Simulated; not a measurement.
The relaxed structure here is a generated cell of FeS2: the first start was made by placing the elements on the sites of a structure type, and the end was not matched to a known phase here, so it may be hypothetical. Known forms of FeS2 include space group No. 205.

The end point of a relaxation of FeS$_{2}$. Calculation: PBEsol (plane waves to 420 eV, PAW, scalar-relativistic).

```
CELL_PARAMETERS angstrom
      0.00000     2.72000     2.72000
      2.72000     0.00000     2.72000
      2.72000     2.72000     0.00000
ATOMIC_POSITIONS crystal
  S  0.25000 0.25000 0.25000
  S  0.75000 0.75000 0.75000
  Fe 0.00000 0.00000 0.00000
```

Find the space group and the Wyckoff positions (tolerance 0.01 Å).

Space group Fm-3m (No. 225); a = 5.440 Å, b = 5.440 Å, c = 5.440 Å, α = 90.00°, β = 90.00°, γ = 90.00°

| atom | site | symmetry | x | y | z |
|---|---|---|---|---|---|
| S | 8c | -43m | 0.2500 | 0.2500 | 0.2500 |
| Fe | 4a | m-3m | 0.0000 | 0.0000 | 0.0000 |

This is the AFLOW prototype AB2_cF12_225_a_c (C1, as in CaF2).

Give the shortest distances between elements (the closest pairs, up to four, under 3.6 Å).

Fe–S 2.36 Å; S–S 2.72 Å.

Volume per atom: 13.42 Å³
Band gap: no gap (metallic)
Density of states at the Fermi level: about 0.35 states/eV/atom (0.05 eV Fermi–Dirac broadening, 15×15×15 k-mesh)
Magnetic moment: zero (the starting moments vanished)

No spin polarisation in the result: the starting moments vanished. A magnetic state may lie lower.

The run could not lose the symmetry of its start: the end is stationary, and may be a saddle point rather than a minimum.

All atoms sit on sites fixed by symmetry, so only the cell could relax.
